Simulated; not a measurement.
Task: Write an input for a single-point calculation of Pa2O with LDA (scalar-relativistic), a cutoff of 420 eV (density cutoff 4 times that), a Γ-centred 6×6×4 mesh and Gaussian smearing of 0.05 eV, with collinear spin, starting moments 2.00, 2.00, 0.00 μB on the atoms in order. Forces, stress and eigenvalues are wanted, and also Löwdin populations. The structure:
```
CELL_PARAMETERS angstrom
3.4142262991 0.0000000000 0.0000000000
-1.7071131496 2.9568067093 0.0000000000
0.0000000000 0.0000000000 5.5078556334
ATOMIC_POSITIONS crystal
Pa 0.3333333333 0.6666666667 0.2520000000
Pa 0.6666666667 0.3333333333 0.7480000000
O 0.0000000000 0.0000000000 0.0000000000
```

Result: 
```yaml
crystal:
  lattice:
    - [3.4142262991, 0.0, 0.0]
    - [-1.7071131496, 2.9568067093, 0.0]
    - [0.0, 0.0, 5.5078556334]
  atoms:
    - { symbol: Pa, position: [0.3333333333, 0.6666666667, 0.252], spin: 2.0 }
    - { symbol: Pa, position: [0.6666666667, 0.3333333333, 0.748], spin: 2.0 }
    - { symbol: O, position: [0.0, 0.0, 0.0] }
basis:
  ecutwfc: 420
  ecutrho_ratio: 4
kpoints:
  mp_grid: { grid: [6, 6, 4] }
hamiltonian:
  xc: lda
scf:
  occupations: { method: gaussian, width: 0.05 }
output:
  forces: true
  stress: true
  eigenvalues: true
  populations: true
magnetization:
  spin_polarized: true
```

Launched as:
```sh
dft run input.yaml --threads 4 --pin off --max-ram 4096MiB --backend cpu --events-out ev --progress --plain --runs-dir out
```

Run as written, it has 32 valence electrons, 1099 plane waves at Γ, 12 symmetry operations and 24 irreducible k-points; it took 11 SCF iterations in all. 

The cell came from substitution into a structure type; whether the compound takes it is for experiment to say.

The LDA single point behind this (3 atoms in its input) needed 5.3 s on 4 threads (processor not recorded). The program was a development build.
